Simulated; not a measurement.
Input file for the program:

Input:
```yaml
crystal:
  lattice:
    - [3.4138576826, 0.0, 0.0]
    - [-1.7069288413, 2.956487478, 0.0]
    - [0.0, 0.0, 5.8418297689]
  atoms:
    - { symbol: Bi, position: [0.3333333333, 0.6666666667, 0.25] }
    - { symbol: Bi, position: [0.6666666667, 0.3333333333, 0.75] }
kpoints:
  mp_grid: { grid: [14, 14, 7] }
  band_path:
    path:
      - [[0.0, 0.0, 0.0], [0.5, 0.0, 0.0], [0.3333333333, 0.3333333333, 0.0], [0.0, 0.0, 0.0], [0.0, 0.0, 0.5], [0.5, 0.0, 0.5], [0.3333333333, 0.3333333333, 0.5], [0.0, 0.0, 0.5]]  # Γ-M-K-Γ-A-L-H-A
      - [[0.5, 0.0, 0.5], [0.5, 0.0, 0.0]]  # L-M
      - [[0.3333333333, 0.3333333333, 0.5], [0.3333333333, 0.3333333333, 0.0]]  # H-K
    npoints: 12
basis: { xc_grid: 2 }
hamiltonian:
  xc: lda
  pseudopotentials: { kind: paw }
scf:
  n_extra_bands: 8
  convergence: { dr2_threshold: 0.0000000001 }
  occupations: { method: gaussian, width: 0.1 }
checkpoint: { write: metal.run }
output:
  forces: true
  stress: true
  eigenvalues: true
  cutoff_correction: 700 eV
  dos:
    e_range: [-15.0, 12.0]
    de: 0.05
    nscf_kmesh: { grid: [21, 21, 11] }
    projected: { site_lists: { cell: [Bi] } }
```

Output (shortened):

```
Pseudopotential: Bi, paw, valence charge 15
Functional definition: SPW92
Crystal: 2 atoms, lattice volume = 58.962 Å³
Basis set: ecut = 420 eV, 1135 PW (Γ), exchange–correlation on 48×48×80 points (8 copies of the dense FFT grid, shifted against one another)
Bands: 23, of which v1, the nominal top of the filled ones, is band 15 counted from 1 (14 counted from 0)
Symmetry: 24 space group operations
Space group: P63/mmc (ITA 194), of the structure as read, at distance tolerance 3.9e-5 Å
k-points: 96 of 1372
SCF iter   1: F=—  HF=-24171.502144 eV  |F-HF|=—  |Δ(HF+E_count)|=         —  Δρ=3.34e-3  dr2=3.71e-3  ethr=1.77e-3  ⟨swp⟩=7.5  Hψ=11789  notcnv=0  defer=76
preconditioner: auto → Kerker (q_TF=auto, 2.438 Å⁻¹)
SCF iter   2: F=—  HF=-24171.500535 eV  |F-HF|=—  |Δ(HF+E_count)|=   1.61e-3  Δρ=2.05e-3  dr2=1.53e-3  ethr=1.24e-5  ⟨swp⟩=1.7  Hψ=3515  notcnv=0  defer=84
SCF iter   3: F=—  HF=-24171.500263 eV  |F-HF|=—  |Δ(HF+E_count)|=   2.73e-4  Δρ=4.63e-4  dr2=1.27e-4  ethr=5.10e-6  ⟨swp⟩=2.8  Hψ=3440  notcnv=0  defer=84
SCF iter   4: F=—  HF=-24171.500235 eV  |F-HF|=—  |Δ(HF+E_count)|=   2.79e-5  Δρ=2.30e-4  dr2=2.27e-5  ethr=4.22e-7  ⟨swp⟩=2.0  Hψ=3388  notcnv=0  defer=84
SCF iter   5: F=—  HF=-24171.500223 eV  |F-HF|=—  |Δ(HF+E_count)|=   1.23e-5  Δρ=1.37e-4  dr2=6.93e-6  ethr=7.55e-8  ⟨swp⟩=1.0  Hψ=1958  notcnv=0  defer=84
SCF iter   6: F=—  HF=-24171.500220 eV  |F-HF|=—  |Δ(HF+E_count)|=   2.65e-6  Δρ=4.33e-5  dr2=6.84e-7  ethr=2.31e-8  ⟨swp⟩=2.0  Hψ=3168  notcnv=0  defer=84
SCF iter   7: F=—  HF=-24171.500225 eV  |F-HF|=—  |Δ(HF+E_count)|=   5.38e-6  Δρ=6.94e-6  dr2=1.96e-8  ethr=2.28e-9  ⟨swp⟩=2.1  Hψ=3083  notcnv=0  defer=84
SCF iter   8: F=-24171.500225 eV  HF=-24171.500225 eV  |F-HF|=4.73e-11  |Δ(HF+E_count)|=   9.19e-9  Δρ=3.70e-7  dr2=6.45e-11  ethr=1.00e-12  ⟨swp⟩=10.6  Hψ=13292  notcnv=0
SCF 1 converged in 8 iterations: F = -24171.500225 eV  dr2 = 6.45e-11
NSCF: frozen V_eff on 111 k-points
NSCF: frozen V_eff on 288 k-points
SCF converged after 8 iterations
Free energy (F): -24171.500225 eV
Harris-Foulkes:  -24171.500225 eV  (|F-HF|=4.73e-11)
Internal energy: -24171.495469 eV  (E = F + TS)
E sigma→0 (E₀):  -24171.497847 eV
Entropy (-TS):   -0.004757 eV (-2.378 meV/atom)
Estimated correction to a cutoff of 700 eV: -0.002410 eV
Fermi energy:    12.388420 eV
--- Per-component energies (eV) ---
  E_band       = -147.194462
  E_kinetic    = 607.749158
  E_local      = -2727.991466  (includes V_loc(G=0)·N_el)
  E_nonlocal   = 1127.464474
  E_hartree    = 857.179868
  E_xc         = -302.545341
  E_vxc        = -291.221175  (∫ρ·V_xc dr)
  E_paw        = -20705.184987  (= ΣΔE_a)
  E_vpaw       = -577.554428  (= ΣTr[D̂ρ^β])
  E_aug_tail   = -0.001046  (compensation charges beyond the density's cutoff)
  E_ewald      = -3028.156359
  E_core_change = -0.009770  (= ΣΔE_core)
  E_smearing   = -0.004757  (= −TS)
  E_closure    = 0.000000  (closes the sum)
  Σ components = -24171.500225   (vs F -24171.500225, Δ=0.00e0)
  [band-id]    e_kinetic+e_local+e_nonlocal+2·e_hartree+e_vxc+e_vpaw+e_augmentation_tail = -147.194747   (vs E_band -147.194462, Δ=-2.85e-4)
--- Forces (eV/Å), atoms counted from 1 ---
  atom   1  Bi     0.00000000     0.00000000     0.00000000
  atom   2  Bi     0.00000000     0.00000000     0.00000000
  max |Σ_I F_I| component: 9.25e-18 eV/Å
--- Stress (GPa, compression-positive) ---
        0.000506       0.000000       0.000000
        0.000000       0.000506       0.000000
        0.000000       0.000000      -0.001579
  P = ⅓ Tr σ = -0.0002 GPa (-0.002 kbar)
--- Band table (eV; the first three rows and the last of 96) ---
  k-point 0: bands = ["-10.6418", "-10.6239", "-10.6190", "-10.6190", "-10.6098", "-10.6098", "-10.5477", "-10.5477", "-10.4611", "-10.4611", "-1.6560", "1.0998", "6.7189", "16.4221", "16.4221", "16.9554", "17.9155", "17.9155", "20.2711", "20.9379", …
  k-point 1: bands = ["-10.6406", "-10.6245", "-10.6207", "-10.6207", "-10.6114", "-10.6114", "-10.5412", "-10.5412", "-10.4642", "-10.4642", "-1.5701", "0.8503", "7.1655", "15.8442", "16.4876", "16.4876", "17.8341", "17.8341", "20.3317", "21.0499", …
  k-point 2: bands = ["-10.6374", "-10.6263", "-10.6234", "-10.6234", "-10.6156", "-10.6156", "-10.5253", "-10.5253", "-10.4733", "-10.4733", "-1.3148", "0.2814", "8.3224", "13.8386", "16.6758", "16.6758", "17.6087", "17.6087", "20.5153", "21.2528", …
  k-point 95: bands = ["-10.6227", "-10.6214", "-10.5828", "-10.5551", "-10.5470", "-10.5424", "-10.5080", "-10.5061", "-10.4587", "-10.4543", "2.4405", "2.5222", "8.2805", "8.4328", "9.3918", "9.9195", "14.5753", "14.8780", "19.0726", "19.7897", "19.8333", "20.9693", "24.8768"]
```

Cost: about 30 core-seconds (a rough figure) on shared cores.

Space group P6_3/mmc (hcp (Mg type)). The workflow started from an entry of the Crystallography Open Database (COD, 298 K), which files this formula under 2 space groups. It is not the phase usual at ambient conditions (space group No. 166). The cell was relaxed with LDA under the symmetry of its start; its stability against distortions is not shown here. The volume moved by -72 % from the start of the relaxation. The starting cell (a = 4.546 Å, c = 11.862 Å) has the lattice constants of ordinary rhombohedral bismuth in hexagonal axes but holds only two atoms (106 Å³ per atom), so the relaxed hcp cell is a hypothetical structure, not a measured one. Scalar-relativistic: spin–orbit coupling is off unless named, which matters more the heavier the elements.

Potentials: the later of the program's two PAW sets.

The program is a plane-wave DFT code.
